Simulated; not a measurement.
ZnS (rock salt, Fm-3m) at seven volumes, the unnamed program at the r²SCAN level (PAW), scaled uniformly. One row is withheld.

```json
[
 {"V (Å³/atom)": "14.756", "P (GPa)": "11.35"},
 {"V (Å³/atom)": "15.243", "P (GPa)": "?"},
 {"V (Å³/atom)": "15.729", "P (GPa)": "3.18"},
 {"V (Å³/atom)": "16.216", "P (GPa)": "-0.01"},
 {"V (Å³/atom)": "16.702", "P (GPa)": "-2.72"},
 {"V (Å³/atom)": "17.189", "P (GPa)": "-5.02"},
 {"V (Å³/atom)": "17.675", "P (GPa)": "-6.98"}
]
```

Fit the shown pressures and predict the withheld one.

P = (3/2)B₀(x^(7/2) − x^(5/2))[1 + (3/4)(B′ − 4)(x − 1)] with x = (V₀/V)^(2/3). Least squares on the six rows gives V₀ = 16.214 Å³/atom, B₀ = 97.8 GPa, B′ = 4.41. At V = 15.243, x = 1.0420 and P = 6.92 GPa. The run itself gave 6.94 GPa.

This is a known high-pressure phase of the composition, computed here at zero pressure and temperature. The r²SCAN relaxation kept the symmetry of its start; its stability against distortions is not shown here.

Potentials: the later of the program's two PAW sets.
